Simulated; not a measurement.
Starting cell, hypothetical Sb (diamond):

```
CELL_PARAMETERS angstrom
      0.00000     6.86723     6.86723
      3.43361     3.43361     6.86723
      3.43361     3.43361     0.00000
ATOMIC_POSITIONS crystal
  Sb 0.00000 0.75000 0.75000
  Sb 0.50000 0.75000 0.75000
  Sb 0.00000 0.50000 0.50000
  Sb 0.50000 0.50000 0.50000
```

Two modes at X = (0.5, 0.5, 0.0) (DFPT: 20i cm⁻¹ and 20i cm⁻¹) are frozen in together at fixed cell: atom i moves by Q₁·u₁ + Q₂·u₂. The undisplaced cell, held in its symmetry, isn't the lowest point of the map. (q is in reciprocal vectors of the primitive cell; the cell shown is doubled to hold the pattern.)

```
atom                      u₁                      u₂
----  ----------------------  ----------------------
Sb1   (0.000, -1.000, 0.000)  (-1.000, 0.000, 0.000)
Sb2    (0.000, 1.000, 0.000)   (1.000, 0.000, 0.000)
Sb3   (-1.000, 0.000, 0.000)  (0.000, -1.000, 0.000)
Sb4    (1.000, 0.000, 0.000)   (0.000, 1.000, 0.000)
```

All values below come from PBEsol (plane waves to 420 eV, PAW, scalar-relativistic). k mesh 10×10×10 (Γ-centred), Fermi-Dirac smearing 0.05 eV. The energy includes the smearing's −TS. With partly filled bands, energies and forces of such displacements shift with the k mesh and the smearing. Sb was placed on the diamond prototype; in this space group it isn't among the measured cells at hand, so it is a hypothetical phase, unless it forms under other conditions; the measured ambient cells at hand have space group No. 166. Sb was relaxed with its symmetry unable to fall. Spin-orbit coupling is left out, though Sb is heavy. The zero of ΔE is the undisplaced structure. Axes are in Å.

```csv
ΔE (meV/cell),Q₁ = -0.396,Q₁ = -0.264,Q₁ = -0.132,Q₁ = 0.000,Q₁ = 0.132,Q₁ = 0.264,Q₁ = 0.396
Q₂ = -0.396,183,…,29,10,29,…,183
Q₂ = -0.264,…,…,-5,-13,-5,…,…
Q₂ = -0.132,29,-5,-8,-6,-8,-5,29
Q₂ = 0.000,10,-13,-6,0,-6,-13,10
Q₂ = 0.132,29,-5,-8,-6,-8,-5,29
Q₂ = 0.264,…,…,-5,-13,-5,…,…
Q₂ = 0.396,183,…,29,10,29,…,183
```

Problem. Some entries are withheld; supply them.

Solution. 
- Q₂ = -0.396, Q₁ = -0.264: 85
- Q₂ = -0.396, Q₁ = 0.264: 85
- Q₂ = -0.264, Q₁ = -0.396: 85
- Q₂ = -0.264, Q₁ = -0.264: 23
- Q₂ = -0.264, Q₁ = 0.264: 23
- Q₂ = -0.264, Q₁ = 0.396: 85
- Q₂ = 0.264, Q₁ = -0.396: 85
- Q₂ = 0.264, Q₁ = -0.264: 23
- Q₂ = 0.264, Q₁ = 0.264: 23
- Q₂ = 0.264, Q₁ = 0.396: 85
- Q₂ = 0.396, Q₁ = -0.264: 85
- Q₂ = 0.396, Q₁ = 0.264: 85

(A displaced cell: forces are minus the slopes of the energy, force constants its curvatures, and phonons follow from these.)
